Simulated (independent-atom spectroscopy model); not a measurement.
# Al₃Ru₂: microprobe k-ratios

Material: Al₃Ru₂, density 6.946 g/cm³ (from a DFT-relaxed cell). k-ratios are calculated against notional pure-element standards by Monte Carlo with 8000 tracks; absorption is included, secondary fluorescence is not, and H to Be give no line.

Beam 20 keV at normal incidence, take-off angle 40°.

```
 line  mass share (%)  k-ratio  k / mass fraction  escaping fraction  mean depth (nm)
Al Kα            28.6    0.200               0.70               0.51              420
Ru Lα            71.4    0.637               0.89               0.73              400
```

Run: 1.0 s of CPU time on 1 thread of Intel(R) Xeon(R) Processor @ 2.60GHz (shared host), peak memory 0.87 GiB. The time includes the standards where they had not yet been cached.
